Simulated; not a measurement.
Level of theory: DFT, LDA, scalar-relativistic, collinear spin; plane waves to 420 eV with PAW datasets, 10×10×8 k-mesh, Gaussian smearing of 0.05 eV; PAW files: the program's generated set soft_2.

A crystal of composition XAs, relaxed at this level of theory, gives this pattern between 10° and 80°.

Cu Kα1 powder pattern (kinematic, no thermal factors).
```tsv
2θ (°)	relative intensity
24.49	14
26.02	62
36.04	100
45.90	31
50.21	8
52.70	11
53.52	9
57.41	15
59.70	24
70.37	18
73.11	7
76.43	7
78.43	22
```

Task: Which lattice and cell does the pattern come from?

Result: Hexagonal, space group P-6m2 (No. 187), a = 3.951 Å, b = 3.951 Å, c = 3.631 Å, α = 90.00°, β = 90.00°, γ = 120.00°. The line positions fix the lattice at most, not the space group, and lines under 1 % of the strongest aren't listed; this is the group of the computed cell.

The calculation on XAs, where X is one element, gave:

- Band gap: zero (metallic)
- Density of states at the Fermi level: about 0.007 states/(eV·atom) (so small a value isn't resolved on this mesh)
- Magnetic state: ferromagnetic (the only order tried)
- Site spin moments: X 6.63 μB
- Spin moment of the cell: 7.00 μB
- f electrons (orthogonalised atomic orbitals): X 7.20

Sites: X on 1a, As on 1f.

Task: Which element is X?
A. Pa
B. Cm
C. Ac
D. Ra

Result: B. X is Cm, so the compound is CmAs.

The start was a prototype's sites filled with these elements. The Crystallography Open Database lists the compound in space group Fm-3m (rock salt), so this is a trial structure.

Semilocal functionals without a Hubbard U often give a metal, as here, for f-electron compounds that are insulators. Spin–orbit coupling, which matters for such heavy elements, is left out. The run wasn't fully tested for a lower electronic state. Site moments are of spin, integrated over atomic spheres. No antiparallel order was tried.

Timing: the run behind this (2 atoms in its input, 2 SCF iterations) took 42 s (wall time) on 4 threads of Arm Neoverse N1, with a peak memory of 0.59 GiB. Command: `dft run input.yaml --threads 4 --pin off --max-ram 4096MiB --backend cpu --events-out ev --progress --plain --runs-dir out`. The host was shared with other jobs. The program was a development build.
